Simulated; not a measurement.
BeS:
```
CELL_PARAMETERS angstrom
      3.41151     0.00000     0.00000
     -1.70576     2.95446     0.00000
      0.00000     0.00000     5.62446
ATOMIC_POSITIONS crystal
  Be 0.33333 0.66667 0.99946
  S  0.66667 0.33333 0.12554
  Be 0.66667 0.33333 0.49946
  S  0.33333 0.66667 0.62554
```

Tensor components refer to the Cartesian frame of this cell.

Q: Give the high-frequency dielectric tensor and the Born effective charge tensors of the independent atoms from DFPT, the unnamed program at the PBEsol level (PAW).

A: 
ε∞:
```
5.36  0.00  0.00
0.00  5.36  0.00
0.00  0.00  5.48
```
Z* of atom 1 (Be), rows: field, columns: displacement, in e:
```
1.52  0.00  0.00
0.00  1.52  0.00
0.00  0.00  1.62
```
Z* of atom 2 (S), rows: field, columns: displacement, in e:
```
-1.52   0.00   0.00
 0.00  -1.52   0.00
 0.00   0.00  -1.62
```

Space group P6_3mc (wurtzite). The start of the workflow was typed in or built on a structure type; neither database checked (COD, Materials Project) lists it. COD files the formula under space group No. 216, so this cell is another polymorph or a model. Its standing as an ambient phase is unchecked. The PBEsol relaxation kept the symmetry of its start; phonons on a q-mesh show no instability.

Potentials: the earlier of the program's two PAW sets. The files were generated under PBE; for other functionals the program regenerates the frozen cores, and for LDA and PBEsol the local potential too.
